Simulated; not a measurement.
Ca (body-centred tetragonal, I4/mmm) at seven volumes, plane-wave PAW PBEsol, shape and atoms relaxed at each. One row is withheld.

```json
[
 {"V (Å³/atom)": "36.751", "P (GPa)": "1.79"},
 {"V (Å³/atom)": "37.963", "P (GPa)": "1.16"},
 {"V (Å³/atom)": "39.174", "P (GPa)": "0.57"},
 {"V (Å³/atom)": "40.386", "P (GPa)": "0.01"},
 {"V (Å³/atom)": "41.597", "P (GPa)": "-0.48"},
 {"V (Å³/atom)": "42.809", "P (GPa)": "?"},
 {"V (Å³/atom)": "44.020", "P (GPa)": "-1.30"}
]
```

Question: Fit the shown pressures and predict the withheld one.

Answer: Third-order Birch–Murnaghan: P = (3/2)B₀(x^(7/2) − x^(5/2))[1 + (3/4)(B′ − 4)(x − 1)] with x = (V₀/V)^(2/3). Least squares on the six rows gives V₀ = 40.433 Å³/atom, B₀ = 17.01 GPa, B′ = 2.27. At V = 42.809, x = 0.9626 and P = -0.91 GPa. The run itself gave -0.91 GPa.

The workflow started from a Materials Project entry (that database holds measured and hypothetical structures alike); the Crystallography Open Database copy checked does not list it. It is not the phase usual at ambient conditions (space group No. 225). The cell was relaxed with PBEsol under the symmetry of its start. At this level the phase is mechanically unstable.

Potentials: the earlier of the program's two PAW sets. The files were generated under PBE; for other functionals the program regenerates the frozen cores, and for LDA and PBEsol the local potential too.
